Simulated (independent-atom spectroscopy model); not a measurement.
# X-ray reflectivity of Cr / Nb₂O₅ / BaTiO₃ / GaAs

Calculated: specular X-ray reflectivity by Parratt recursion with Névot-Croce roughness and Henke factors; no beam divergence or background; θ is the grazing angle of incidence, not 2θ. Photon energy 17479.3 eV; layers from the top.

```tsv
layer	density (g/cm³)	thickness (nm)	roughness of its top (nm)
Cr	7.09	2.08	0.46
Nb₂O₅	4.35	2.18	0.53
BaTiO₃	5.59	3.7	0.51
GaAs	5.32	substrate	0.32
```

```csv
θ (°),log₁₀ R
0.1,-0.02
0.15,-0.38
0.2,-1.45
0.25,-1.92
0.3,-2.10
0.35,-2.24
0.4,-2.41
0.45,-2.62
0.5,-2.85
0.55,-3.08
0.6,-3.33
0.65,-3.61
0.7,-3.96
0.75,-4.31
0.8,-4.58
0.85,-4.73
0.9,-4.89
0.95,-5.12
1,-5.36
1.05,-5.53
1.1,-5.65
1.15,-5.80
1.2,-5.98
1.25,-6.08
1.3,-6.10
1.35,-6.14
1.4,-6.28
1.45,-6.51
1.5,-6.78
1.55,-7.01
1.6,-7.17
1.65,-7.38
1.7,-7.71
1.75,-8.11
1.8,-8.28
1.85,-8.28
1.9,-8.40
1.95,-8.74
```

The reflectivity stays below one half from 0.15° on. Away from its ends the grid shows no minima deeper than 0.02 in log₁₀ R, and log₁₀ R is -8.7 at 1.95°.
